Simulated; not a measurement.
Relaxed HgSe (zinc blende):

```xyz
2
Lattice="0.0000 3.1300 3.1300 3.1300 0.0000 3.1300 3.1300 3.1300 0.0000" Properties=species:S:1:pos:R:3 pbc="T T T"
Se     4.6950     4.6950     4.6950
Hg     0.0000     0.0000     0.0000
```

The atoms are displaced by Q × the pattern below (from a DFPT mode at Γ, largest move 1; Q in Å), at fixed cell. It is one choice among 3 degenerate patterns.

| atom | x | y | z |
|---|---|---|---|
| Se1 | 0.000 | 0.000 | -1.000 |
| Hg2 | 0.000 | 0.000 | 0.394 |

Level of theory: PBE (plane waves to 420 eV, PAW, scalar-relativistic). k mesh 13×13×13 (Γ-centred), Fermi-Dirac smearing 0.05 eV. E stands for the smeared free energy. With partly filled bands, energies and forces of such displacements shift with the k mesh and the smearing. At this level the bands of HgSe touch or barely overlap. HgSe was relaxed with its symmetry unable to fall. Spin-orbit coupling is left out, though Hg is heavy. The relaxed volume of HgSe is well above the measured one; the method has no dispersion term. ΔE is measured from the undisplaced structure. The last digit holds for this mesh only.

| Q (Å) | ΔE (meV/cell) |
|---|---|
| -0.180 | 77.6 |
| -0.150 | 54.2 |
| -0.120 | withheld |
| -0.090 | 19.8 |
| -0.060 | 8.8 |
| -0.030 | 2.2 |
| 0.000 | 0.0 |
| 0.030 | 2.2 |
| 0.060 | 8.8 |
| 0.090 | 19.8 |
| 0.120 | withheld |
| 0.150 | 54.2 |
| 0.180 | 77.6 |

Fit an even polynomial form (powers 2, 4) to the given rows and predict ΔE at Q = -0.120.

Least squares on the 11 given rows: ΔE = (2450)·Q² + (-1730)·Q⁴, in meV/cell with Q in Å; root-mean-square residual 0.04 meV/cell. At -0.120 the fit gives 34.9 meV/cell; the calculation gives 34.9 meV/cell, the same to the digits shown. The quadratic term alone would give 35.3 meV/cell.

(For displaced atoms, the force is minus the slope of the energy, and its curvature is a force constant, which sets phonon frequencies.)
